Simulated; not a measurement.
Au₂Rh:
```yaml
crystal:
  lattice:
    - [4.67601, 0.00000, 0.00000]
    - [-2.33800, 4.04954, 0.00000]
    - [0.00000, 0.00000, 26.00000]
  atoms:
    - { symbol: Au, position: [0.33333, 0.66667, 0.50000] }
    - { symbol: Au, position: [0.66667, 0.33333, 0.50000] }
    - { symbol: Rh, position: [0.00000, 0.00000, 0.50000] }
```
The run is spin-polarised.
The layer is periodic in x and y and isolated along z.

Relaxed with PBE.

**Question.** All from plane-wave PAW PBE, unless another level is named. Give the magnetic order.

**Answer.** ferromagnetic.

**Question.** What about the net moment?

**Answer.** 0.43 μB per atom.

Space group P6/mmm. The layer was typed in or built on a layer type; whether it exists free-standing was not checked. It is flat by the symmetry kept. The PBE relaxation kept the symmetry of its start; its stability against distortions is not shown here. Magnetic state: ferromagnetic, chosen from 2 collinear starts compared on coarse meshes (ties went to the first, and starts can fall back to one state), not a proven ground state. Other orbital occupations within this spin state were not tried. Scalar-relativistic: spin–orbit coupling is off unless named, which matters more the heavier the elements.

Potentials: the later of the program's two PAW sets.
